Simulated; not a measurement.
Ti3B4 and its competing phases

The calculation used DFT PBE, scalar-relativistic, plane waves, PAW. All cells share a 420 eV cutoff and Γ-centred k meshes spaced at most about 0.3 Å⁻¹ (about 0.25 or finer for metals, 2π included). No spin polarisation.

Formation energies are uncorrected and refer to the elements' standard structures at the same level.

These are static total energies at zero pressure.

The competitors are the elements and 4 reference phases of this chemical system (from databases or known types: Ti3B, Ti3B4, TiB, TiB2), relaxed at the same level; other known phases may be missing.

The candidate was reached from: a relaxed cell, shaken at random and relaxed again.

```
CELL_PARAMETERS angstrom
2.85325 -3.32590 0.00000
2.85325 3.32590 0.00000
-0.32708 0.00000 4.18137
ATOMIC_POSITIONS crystal
Ti 0.50138 0.50138 0.02130
Ti 0.42866 0.95485 0.53350
Ti 0.95485 0.42866 0.53350
B 0.44213 0.44213 0.51775
B 0.03141 0.73544 0.02711
B 0.73544 0.03141 0.02711
B 0.90610 0.90610 0.33970
```

Question: Where does it stand against these competitors?

Answer: Not the lowest form: another structure of the same formula lies lower. Its formation energy is -0.154 eV/atom. The lowest competing phase at this composition is this:

| phase | space group | source | share of atoms | ΔE_f (eV/atom) |
| --- | --- | --- | --- | --- |
| Ti3B4 | Immm (No. 71) | Materials Project | 1.0000 | -0.942 |

The candidate lies 0.79 eV/atom above this phase. The candidate matches no cell in the subsets of the Crystallography Open Database and the Materials Project at hand. A phase this far over the hull is unlikely to be made. It holds B–B units of three or more atoms (shortest 1.64 Å).
